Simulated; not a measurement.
Structures of HfSiOs: which is lowest?

Plane-wave DFT with scalar-relativistic PAW potentials, cutoff 420 eV, Γ-centred meshes chosen by cell and gap, Gaussian smearing with energies taken to zero width. Every cell was relaxed (cell and atoms) in a run of its own, within the symmetry of its start. Functional: PBE.

Relaxed structures (starts from databases or built by putting these elements on another compound's sites):
A. P4/nmm, 6 atoms in the computed cell, a = 3.949 Å, c = 6.470 Å; sites (symmetry × multiplicity) Hf -4m2 × 2, Si 4mm × 2, Os 4mm × 2; start: built
B. P6_3/mmc, 6 atoms in the computed cell, a = 4.292 Å, c = 6.104 Å; sites (symmetry × multiplicity) Hf -3m. × 2, Si -6m2 × 2, Os -6m2 × 2; start: built

Problem. Rank them by energy. Could pressure change the order?

Solution.
| structure | group | E − E(lowest) (meV/atom) | V (Å³/atom) | gap on mesh (eV) |
| --- | --- | --- | --- | --- |
| B | P6_3/mmc | 0.0 | 16.23 | 0.00 |
| A | P4/nmm | 448 | 16.81 | 0.00 |

B is lowest, 448 meV/atom under A. The lowest is also the densest of these, so pressure wouldn't bring one of the others in at first order. Other structures may lie lower than all of these, and vibrations aren't counted.

Spin-orbit coupling is left out, which matters for the bands of heavy elements.

Run times: of two timed runs behind this (PBE cell relaxation; inputs of 6 atoms), the shorter took 2.7 min of wall time and the longer 2.9 min, on one thread of Arm Neoverse V2. Launch command: `dft run input.yaml --threads 1 --pin off --max-ram 2560MiB --backend cpu --events-out ev --progress --plain --runs-dir out`. The hosts were shared with other jobs. The program was a development build.
